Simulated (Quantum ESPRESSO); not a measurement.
```xyz
14
Lattice="5.6270 0.0000 0.0000 -2.8135 4.8731 0.0000 0.0000 0.0000 7.4048" Properties=species:S:1:pos:R:3 pbc="T T T"
K      0.0000     3.2487     4.9845
K      2.8135     1.6244     2.4203
Na     0.0000     0.0000     3.7024
Na     0.0000     0.0000     0.0000
S      0.0000     3.2487     1.6316
S      2.8135     1.6244     5.7732
O      2.8135     3.0358     5.2436
O      0.0000     1.8373     2.1612
O      1.5912     0.9187     5.2436
O      1.2223     3.9545     2.1612
O      4.0358     0.9187     5.2436
O     -1.2223     3.9545     2.1612
O      2.8135     1.6244     7.2435
O      0.0000     3.2487     0.1613
```
The cell was made here from a computed Materials Project entry: strained by +2 % along the unique axis and by -1 % across it, atoms relaxed (PBE without dispersion, pw.x of a modified build of Quantum ESPRESSO, symmetry kept). The parent is KNaSO4 in P-3m1; whether this form has been observed was not checked. Stability against distortions was not tested.

A lattice sum over point charges, one formal value an element (K +1, Na +1, S +6, O -2), with no Sternheimer factor, costs far less than a self-consistent run. Taken along the main axis of each site's self-consistent tensor, it gives:

```csv
site,"V along that axis, point charges (a.u.)"
"K (atoms 1, 2)",0.004
Na1 (atom 3),-0.032
Na2 (atom 4),-0.032
"S (atoms 5, 6)",-0.019
"O1 (atoms 7, 8, 9, 10, 11, 12)",0.451
"O2 (atoms 13, 14)",0.511
```

How do the values of PBE PAW (JTH datasets; density from pw.x of Quantum ESPRESSO, gradients reconstructed from it by a script) compare?


```
site  Vzz, PAW (a.u.)  PAW over point charges
----  ---------------  ----------------------
K               0.060                      14
Na1            -0.043                     1.3
Na2            -0.042                     1.3
S              -0.185                     9.6
O1              1.416                     3.1
O2              1.372                     2.7
```
  Cores are frozen. Against all-electron runs on small test molecules, this scheme's |Vzz| missed by +10 % on K, −3 % on S, −2 to +6 % on O. Na had no test against all-electron runs.
